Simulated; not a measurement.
Gd (hcp (Mg type)), relaxed with PBEsol (plane waves, PAW): a = b = 3.539 Å, c = 5.644 Å, α = β = 90.00°, γ = 120.00°.

| Property | Result |
|---|---|
| spin order and moments (μB) | antiferromagnetic; net 0.00 per atom; largest site about 7.4 |

### Question
The same phase is relaxed and computed with PBE+D3(BJ) in the same code. What are the cell and these values now?

### Answer
a = b = 3.540 Å, c = 5.658 Å, α = β = 90.00°, γ = 120.00°.

* **spin order and moments (μB)**: antiferromagnetic; net 0.00 per atom; largest site about 7.5

The 4f shell is in the valence, and the state reached may lie above the lowest one. Spin orders computed, not proven ground states: Gd, hcp (Mg type) with PBEsol antiferromagnetic; Gd, hcp (Mg type) with PBE+D3(BJ) antiferromagnetic. All cells were relaxed under the symmetry of their starts (and spin orders); stability against distortions was not tested throughout. Real gadolinium orders ferromagnetically, so the cells and moments here belong to a different magnetic order from the real metal's. No Hubbard U is applied. Scalar-relativistic: spin–orbit coupling is off unless named, which matters more the heavier the elements.

Potentials: the earlier of the program's two PAW sets. The files were generated under PBE; for other functionals the program regenerates the frozen cores, and for LDA and PBEsol the local potential too.

The program is a plane-wave DFT code.
